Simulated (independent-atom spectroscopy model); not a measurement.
## X-ray reflectivity of In₂O₃ / SiO₂

Simulated: specular X-ray reflectivity by Parratt recursion with Névot-Croce roughness and Henke factors; no beam divergence or background; θ is the grazing angle of incidence, not 2θ. Photon energy 17479.3 eV; layers from the top.

```tsv
layer	density (g/cm³)	thickness (nm)	roughness of its top (nm)
In₂O₃	6.55	1.87	0.53
SiO₂	2.2	substrate	0.62
```

```
θ (°)  log₁₀ R
  0.1    -0.19
 0.15    -1.21
  0.2    -1.61
 0.25    -1.90
  0.3    -2.16
 0.35    -2.39
  0.4    -2.61
 0.45    -2.83
  0.5    -3.05
 0.55    -3.28
  0.6    -3.52
 0.65    -3.76
  0.7    -4.02
 0.75    -4.29
  0.8    -4.58
 0.85    -4.88
  0.9    -5.20
 0.95    -5.52
    1    -5.83
 1.05    -6.10
  1.1    -6.31
 1.15    -6.47
  1.2    -6.60
 1.25    -6.73
  1.3    -6.87
 1.35    -7.02
  1.4    -7.19
 1.45    -7.38
  1.5    -7.58
 1.55    -7.80
  1.6    -8.04
 1.65    -8.29
  1.7    -8.55
 1.75    -8.83
```

The reflectivity stays below one half from 0.15° on. Away from its ends the grid shows no minima deeper than 0.02 in log₁₀ R, and log₁₀ R is -8.8 at 1.75°.
